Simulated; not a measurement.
## TiN4Si2 as a free-standing sheet: computed properties

TiN₄Si₂:
```
CELL_PARAMETERS angstrom
      2.92753     0.00000     0.00000
     -1.46376     2.53531     0.00000
      0.00000     0.00000    40.00000
ATOMIC_POSITIONS crystal
  N  0.33333 0.66667 0.41628
  Si 0.66667 0.33333 0.42859
  N  0.66667 0.33333 0.47198
  Ti 0.00000 0.00000 0.50000
  N  0.33333 0.66667 0.52802
  Si 0.33333 0.66667 0.57141
  N  0.66667 0.33333 0.58372
```
The layer is periodic in x and y and isolated along z.

Method: DFT-r²SCAN+D4 with PAW potentials. Lattice and atoms are relaxed at this level; other levels are named.

### Structure

| Quantity | Result |
|---|---|
| In-plane lattice | a = 2.928 Å |
| Distance between the outermost nuclei | 6.70 Å |

### Electronic structure

| Item | Value |
|---|---|
| Band gap | 0.94 eV (indirect) |
| Valence-band maximum | at Γ |
| Conduction-band minimum | at M |
| Ionisation potential (Kohn–Sham) | 6.19 eV |
| Electron affinity (Kohn–Sham) | 5.25 eV |
| Electron effective mass, in the valley at M | 0.26 along x, 1.8 along y (mₑ) |
| Hole effective mass, in the valley at Γ | band 1: 0.63 mₑ; band 2: 0.26 mₑ |
| HSE06 gap on the r²SCAN+D4 cell | 1.63 eV |
| HSE06 ionisation potential | 6.70 eV |

### Charges

| Quantity | Result |
|---|---|
| Bader charges | N -2.36 to -1.87, Si +3.17, Ti +2.11 e |

Space group P-3m1 (MA2Z4 (octahedral core, outer Z over the far inner Z)-type). The layer was typed in or built on a layer type; whether it exists free-standing was not checked. Symmetry was held in the r²SCAN+D4 relaxation; its stability against distortions is not shown here. No spin polarisation was allowed.

Potentials: the later of the program's two PAW sets.
